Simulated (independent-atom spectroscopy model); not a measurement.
## X-ray reflectivity of Co / GaAs / Si

Model calculation of the specular X-ray reflectivity by Parratt recursion with Névot-Croce roughness and Henke factors; no beam divergence or background; θ is the grazing angle of incidence, not 2θ. Photon energy 8047.8 eV; layers from the top.

```csv
layer,density (g/cm³),thickness (nm),roughness of its top (nm)
Co,8.33,6.64,0.54
GaAs,4.77,27.2,0.94
Si,2.33,substrate,0.5
```

| θ (°) | log₁₀ R |
| --- | --- |
| 0.08 | -0.03 |
| 0.11 | -0.04 |
| 0.14 | -0.05 |
| 0.17 | -0.06 |
| 0.2 | -0.08 |
| 0.23 | -0.10 |
| 0.26 | -0.13 |
| 0.29 | -0.19 |
| 0.32 | -0.42 |
| 0.35 | -0.41 |
| 0.38 | -0.61 |
| 0.41 | -0.73 |
| 0.44 | -0.75 |
| 0.47 | -0.96 |
| 0.5 | -1.20 |
| 0.53 | -1.23 |
| 0.56 | -1.34 |
| 0.59 | -1.66 |
| 0.62 | -1.93 |
| 0.65 | -1.92 |
| 0.68 | -2.08 |
| 0.71 | -2.54 |
| 0.74 | -2.75 |
| 0.77 | -2.55 |
| 0.8 | -2.69 |
| 0.83 | -3.07 |
| 0.86 | -2.87 |
| 0.89 | -2.66 |
| 0.92 | -2.76 |
| 0.95 | -3.01 |
| 0.98 | -2.94 |
| 1.01 | -2.79 |
| 1.04 | -2.86 |
| 1.07 | -3.13 |
| 1.1 | -3.23 |
| 1.13 | -3.10 |
| 1.16 | -3.13 |
| 1.19 | -3.41 |
| 1.22 | -3.69 |
| 1.25 | -3.55 |
| 1.28 | -3.51 |
| 1.31 | -3.77 |
| 1.34 | -4.15 |
| 1.37 | -3.95 |
| 1.4 | -3.82 |
| 1.43 | -4.01 |
| 1.46 | -4.36 |
| 1.49 | -4.18 |
| 1.52 | -3.99 |
| 1.55 | -4.09 |
| 1.58 | -4.41 |
| 1.61 | -4.40 |
| 1.64 | -4.18 |
| 1.67 | -4.21 |
| 1.7 | -4.50 |
| 1.73 | -4.69 |
| 1.76 | -4.47 |
| 1.79 | -4.43 |
| 1.82 | -4.66 |
| 1.85 | -5.01 |

The reflectivity stays below one half from 0.32° on. Away from its ends the grid shows 9 minima deeper than 0.02 in log₁₀ R, and log₁₀ R is -5.0 at 1.85°.
